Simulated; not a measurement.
How fast does Mg move in InP?

All numbers below come from DFT PBEsol, scalar-relativistic, plane waves, PAW. Run with 420 eV cutoff, 2×2×2 k-mesh, Gaussian smearing of 0.02 eV, no spin polarisation.

Host crystal, relaxed:

```
In P
1.0
     4.14869    0.00000    0.00000
    -2.07434    3.59287    0.00000
     0.00000    0.00000    6.81099
In P
2 2
Direct
  0.66667 0.33333 0.50022
  0.33333 0.66667 0.00022
  0.66667 0.33333 0.87478
  0.33333 0.66667 0.37478
```

In a supercell of 12 host sites with charge +2, interstitial Mg hops to an equivalent place, moving 3.41 Å. Climbing-image nudged elastic band at fixed cell; the order of the saddle wasn't checked, and the small cell leaves errors of about a tenth of an eV. 

```
image path (Å) E − E(0) (eV)
    0      0.00          0.000
    1      0.58          0.252
    2      1.17          0.816
    3      1.75          1.114
    4      2.35          0.782
    5      2.95          0.211
    6      3.56          0.000
```

**Question.** What are the barriers forward and back, and what attempt frequency does the shape suggest?

**Answer.** Forward 1.11 eV, back 1.11 eV, the ends being level. For a sinusoidal profile E_b sin²(πx/l), with the Mg atom alone moving, ν = (1/l)√(E_b/2m) = 4.4×10¹² s⁻¹, within an order of magnitude of the customary 10¹³ s⁻¹; a true prefactor needs the vibrations at the minimum and at the saddle.

**Question.** With ν = 10¹³ s⁻¹, give the forward jump rate along this one path, the wait 1/k for that jump, the diffusivity D ≈ l²k and the distance √(Dt) covered in an hour at 300, 600 and 1000 K, taking the host as solid throughout.

**Answer.** k = ν exp(−E_b/k_BT):
```csv
T (K),k (1/s),wait (s),D (cm²/s),√(Dt) in 1 h (nm)
300,1.9×10⁻⁶,5.1×10⁵,2.3×10⁻²¹,0.029
600,4415,2.3×10⁻⁴,5.1×10⁻¹²,1358
1000,2.4×10⁷,4.1×10⁻⁸,2.8×10⁻⁸,1.0×10⁵
```

D = l²k holds for six equivalent jumps in three dimensions (z l²k/6) and is a scale otherwise. Long-range transport needs a connected net of such jumps, and traps slow it. D is that of an interstitial already there. An error of 0.1 eV in the barrier changes k by a factor of 48 at 300 K and 3.2 at 1000 K.

Cost: 1 run of about 3.1 core-minutes, on Arm Neoverse V2 (shared hosts).